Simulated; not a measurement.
**Is this Co2W3 stable against decomposition?**

Theory: DFT PBE, scalar-relativistic, plane waves, PAW. Settings: cutoff 420 eV, Γ-centred meshes spaced at most about 0.3 Å⁻¹, and about 0.25 Å⁻¹ or finer for metals (2π included), Gaussian smearing. Spin is collinear.

The zero of energy is the elements' standard structures at the same level; no fitted shifts are applied.

Temperature and zero-point effects are left out. Spin–orbit coupling, which can matter for W, is left out. Another magnetic order may lie lower.

The competitors are the elements and 3 reference phases of this chemical system (from databases or known types: Co3W, CoW, CoW3), relaxed at the same level; some compounds that the Crystallography Open Database lists (Co7W6) aren't among them, so the margin is a lower bound.

The candidate was reached from: Co and W ordered on hcp sites.

```yaml
crystal:
  lattice:
    - [2.73272, 0.00000, 0.00000]
    - [-1.36636, 2.36660, 0.00000]
    - [0.00000, 0.00000, 22.37007]
  atoms:
    - { symbol: Co, position: [0.33333, 0.66667, 0.95818] }
    - { symbol: Co, position: [0.33333, 0.66667, 0.12822] }
    - { symbol: Co, position: [0.66667, 0.33333, 0.87178] }
    - { symbol: Co, position: [0.66667, 0.33333, 0.04182] }
    - { symbol: W, position: [0.33333, 0.66667, 0.77947] }
    - { symbol: W, position: [0.33333, 0.66667, 0.33237] }
    - { symbol: W, position: [0.33333, 0.66667, 0.55585] }
    - { symbol: W, position: [0.66667, 0.33333, 0.22053] }
    - { symbol: W, position: [0.66667, 0.33333, 0.44415] }
    - { symbol: W, position: [0.66667, 0.33333, 0.66763] }
```

Question: Where does it stand against these competitors?

Answer: Not stable. Its formation energy is 0.374 eV/atom. The lowest competing mixture at this composition is this:

```json
{"phase": "W", "space group": "-", "source": "element", "share of atoms": "0.4667", "ΔE_f (eV/atom)": "0.000"}
{"phase": "Co3W", "space group": "P6_3/mmc (No. 194)", "source": "COD", "share of atoms": "0.5333", "ΔE_f (eV/atom)": "-0.090"}
```

The mixture lies at -0.048 eV/atom, and the candidate lies at least 0.42 eV/atom above it. The candidate matches no cell in the subsets of the Crystallography Open Database and the Materials Project at hand. The margin is far too high for a likely synthesis. It carries parallel moments up to 1.4 μB.
